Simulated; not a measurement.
Method: DFT PBE, scalar-relativistic, plane waves, PAW. Settings: cutoff 420 eV, Γ-centred meshes spaced at most about 0.3 Å⁻¹, and about 0.25 Å⁻¹ or finer for metals (2π included), Gaussian smearing. No spin polarisation.

Each guess is relaxed in cell and atoms at zero pressure, on a coarse mesh first where it starts far from rest and then on a converged one. The steps can't lower the symmetry of the start, but it can rise. Energies are static (0 K, no zero-point motion).

Two unrelaxed guesses for ZnGaP:

A.

Space group Pmmm (No. 47). a = 3.604 Å, b = 3.638 Å, c = 3.750 Å, α = 90.00°, β = 90.00°, γ = 90.00°
```json
{"atom": "Zn", "site": "1f", "symmetry": "mmm", "x": "0.5000", "y": "0.5000", "z": "0.0000"}
{"atom": "Ga", "site": "1a", "symmetry": "mmm", "x": "0.0000", "y": "0.0000", "z": "0.0000"}
{"atom": "P", "site": "1h", "symmetry": "mmm", "x": "0.5000", "y": "0.5000", "z": "0.5000"}
```

B.

Space group P-6m2 (No. 187). a = 3.996 Å, b = 3.996 Å, c = 4.289 Å, α = 90.00°, β = 90.00°, γ = 120.00°
```
atom  site  symmetry       x       y       z
  Zn    1b      -6m2  0.0000  0.0000  0.5000
  Ga    1e      -6m2  0.6667  0.3333  0.0000
   P    1d      -6m2  0.3333  0.6667  0.5000
```

Task: Where do they end, and which end is lower?

Result: B ends lower, by 0.48 eV/atom. A: Pmmm at 16.4 Å³/atom → P4/mmm at 21.6 Å³/atom; B: P-6m2 at 19.8 Å³/atom → P-6m2 at 20.5 Å³/atom. Counting P atoms around Ga and Zn (those within 1.25 times the shortest such distance or 1.15 times the sum of covalent radii; the shortest distance is added where it is long for a bond), the end of A has Zn 2, Ga 8 from 3.5 Å and the end of B has Zn 3, Ga 6 from 3.2 Å. End of A. Conventional cell: a = 3.803 Å, c = 4.487 Å. Zn is surrounded by 2 P at 2.24 Å and 4 Ga at 2.69 Å; Ga has 4 Zn at 2.69 Å; P has 2 Zn at 2.24 Å. End of B. Conventional cell: a = 4.016 Å, c = 4.404 Å. Zn has 3 P at 2.32 Å and 6 Ga at 3.20 Å; Ga is surrounded by 6 P at 3.20 Å and 6 Zn at 3.20 Å; P is surrounded by 3 Zn at 2.32 Å and 6 Ga at 3.20 Å.

Ends held by symmetry can be saddle points. Even the lowest of the cells shown lies +0.04 eV/atom against the elements. Some candidate types were left out of the draw beforehand, so a known form may be missing.
